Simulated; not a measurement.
MoN (rock salt)

```
MoN
1.0
    0.00000     2.16786     2.16786
    2.16786     0.00000     2.16786
    2.16786     2.16786     0.00000
N Mo
1 1
Direct
  0.00000   0.00000   0.00000
  0.50000   0.50000   0.50000
```

E(V) scan at fixed shape, V₀ the volume above. Symmetry pins the atoms to their sites.

The numbers are results of PBE (plane waves to 420 eV, PAW, scalar-relativistic), not measurements. k mesh 18×18×18 (Γ-centred), Fermi-Dirac smearing 0.05 eV. Energies are smeared free energies. Stress and pressure are positive under compression. MoN is run without spin polarisation. MoN was placed on the rocksalt prototype; in this space group it isn't among the measured cells at hand, so whether it has been observed is unchecked; the measured ambient cells at hand have space group No. 186. MoN was relaxed with its symmetry unable to fall. ΔE is measured from the relaxed starting cell. The last digit holds for this mesh only.

```csv
V (Å³/atom),ΔE (meV/atom)
9.169,126.1
9.339,84.7
9.509,52.5
9.679,28.6
9.848,12.3
10.018,3.0
10.188,0.0
10.358,2.8
10.528,withheld
10.697,23.8
10.867,41.0
11.037,62.3
11.207,87.2
```

Question: Fit a third-order Birch-Murnaghan form (E₀, V₀, B₀, B₀′ free) to the given rows and predict ΔE at V = 10.528.

Answer: Least squares on the 12 given rows: ΔE = E₀ + (9V₀B₀/16)·y²·[2 + (B₀′ − 4)y], y = (V₀/V)^(2/3) − 1, with V₀ = 10.188 Å³/atom, B₀ = 326.7 GPa (160.2 GPa = 1 eV/Å³; the term in eV is multiplied by 1000), B₀′ = 4.49, E₀ = 0.03 meV/atom; root-mean-square residual 0.07 meV/atom. At 10.528 the fit gives 10.9 meV/atom; the calculation gives 10.9 meV/atom, the same to the digits shown. For the pressure the fit gives -10.0 GPa against the computed -10.0 GPa.

(Under strain, the slope of the energy per volume gives the stress and its curvature an elastic modulus.)
